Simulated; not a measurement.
SiO2 (space group Fd-3m)

```xyz
6
Lattice="0.0000 3.7149 3.7149 3.7149 0.0000 3.7149 3.7149 3.7149 0.0000" Properties=species:S:1:pos:R:3 pbc="T T T"
Si     5.5724     5.5724     5.5724
Si     3.7149     3.7149     3.7149
O      2.7862     2.7862     4.6436
O      2.7862     4.6436     2.7862
O      4.6436     4.6436     4.6436
O      4.6436     2.7862     2.7862
```

The slice is a {100} plane (indices of the conventional cell) through the point (0.125, 0.625, 0.625) (fractional), spanned by u = [100] and v = [0 1 -1] in vectors of this cell: u (5.25 Å) and v (5.25 Å, at 90° to u). It covers one period; positions are fractions (u, v).

Method: PBEsol (plane waves to 420 eV, PAW, scalar-relativistic). k mesh 8×8×8. These are valence fields of a PAW run, semicore shells included where kept as valence: close to a nucleus they are smooth pseudo fields. SiO2 was relaxed with its symmetry unable to fall. This is a high-temperature form of SiO2.

### Question
Predict the map of the electron localisation function (ELF) on the slice.

### Answer
```
|xx7799998844224488999977xx7799998844224488999977|
|999999997733113377999999999999997733113377999999|
|999999886622112266889999999999886622112266889999|
|998888663311111133668888998888663311111133668888|
|666655331100000011335566666655331100000011335566|
|333322110000000000112233333322110000000000112233|
|111100000000000000000011111100000000000000000011|
|000000000000000000000000000000000000000000000000|
|000000000000000000000000000000000000000000000000|
|000000000000000000000000000000000000000000000000|
|000000000000000000000000000000000000000000000000|
|000000000000000000000000000000000000000000000000|
|000000000000000000000000000000000000000000000000|
|000000000000000000000000000000000000000000000000|
|000000000000000000000000000000000000000000000000|
|000000000000000000000000000000000000000000000000|
|111100000000000000000011111100000000000000000011|
|333322110000000000112233333322110000000000112233|
|666655331100000011335566666655331100000011335566|
|998888663311111133668888998888663311111133668888|
|999999886622112266889999999999886622112266889999|
|999999997733113377999999999999997733113377999999|
|xx7799998844224488999977xx7799998844224488999977|
|xxxx999988442244889999xxxxxx999988442244889999xx|
```
Scale: ten equal steps from 0.00 (start of '0') to 0.83 (end of '9'), in the order '0123456789'. Values: electron localisation function (ELF). The map has 24 points along u (two characters each, u = 0 at the left) and 24 along v (v = 0 in the bottom row). Points within 0.3 Å of a nucleus are blanked (x), as the pseudised field means little there.
